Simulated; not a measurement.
Space group Pm-3n (No. 223); a = b = c = 5.322 Å, α = β = γ = 90.00°

```tsv
atom	site	symmetry	x	y	z
Si	6c	-4m.2	0.0000	0.5000	0.2500
C	6d	-4m.2	0.0000	0.2500	0.5000
```

Q: Describe the stacking of atomic layers parallel to (211) and the surface mesh of an ideal cut.

A: Surface mesh 7.526 Å × 9.218 Å, angle 90.0°, area 69.38 Å². The stacking repeats (up to a lateral shift) every 2.173 Å. Layers (atoms within 0.1 Å grouped), per mesh:

```csv
layer,height (Å),atoms,gap to next (Å)
1,0.00,C2 Si2,0.54
2,0.54,C2 Si2,0.54
3,1.09,C2 Si2,1.09
```

Relaxed structure: r2SCAN, not spin-polarised, no dispersion term. These elements were put into this structure type; it need not be a real phase. Worked out with spglib and pymatgen to 0.01 Å.
